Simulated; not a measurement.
## TiSi: computed property card

TiSi:
Space group Pm-3m (No. 221); a = b = c = 3.100 Å, α = β = γ = 90.00°

```json
[
 {"atom": "Ti", "site": "1a", "symmetry": "m-3m", "x": "0.0000", "y": "0.0000", "z": "0.0000"},
 {"atom": "Si", "site": "1b", "symmetry": "m-3m", "x": "0.5000", "y": "0.5000", "z": "0.5000"}
]
```

Space group Pm-3m (No. 221), CsCl type; conventional cell a = 3.1001 Å, b = 3.1001 Å, c = 3.1001 Å, α = 90.00°, β = 90.00°, γ = 90.00°.

Method: r²SCAN (plane waves, PAW). The cell and atoms are relaxed at this level. Other levels are named where they apply.

### Cell and energy

```
Item                                                           Value
-----------------------------------------------------  -------------
Volume per atom                                             14.90 Å³
Density                                                   4.23 g/cm³
Formation energy from the elements (no fitted shifts)  -0.22 eV/atom
```

### Electronic structure

```
Quantity                                                                   Result
------------------------------------  -------------------------------------------
Electronic character                                            metallic (no gap)
Density of states at the Fermi level  1.3 states/eV per atom (mean over ±0.08 eV)
```

### Mechanics

```
Item                                                                    Value
-------------------------------------  --------------------------------------
Bulk modulus (Birch–Murnaghan fit)                                    133 GPa
Pressure derivative B′                                                    4.1
Elastic constants (relaxed ions, GPa)      C11 = -98.0, C12 = 246, C44 = -170
Mechanical stability                   unstable (C has a negative eigenvalue)
```

### Charges

```
Item                         Result
-------------  --------------------
Bader charges  Ti +1.09, Si -1.09 e
```

A made-up cell: these elements were put on the sites of a structure type; neither database checked (COD, Materials Project) lists it. COD files the formula under space group No. 25. Whether it is the stable phase at ambient conditions was not checked. The cell was relaxed with r²SCAN under the symmetry of its start. No spin polarisation was allowed. As this level gives no gap, shear constants depend on the k-mesh and smearing (Fermi–Dirac, 0.1 eV here). The references are the lowest solids computed at this level, not always the standard phases.

Potentials: the earlier of the program's two PAW sets. The files were generated under PBE; for other functionals the program regenerates the frozen cores, and for LDA and PBEsol the local potential too.
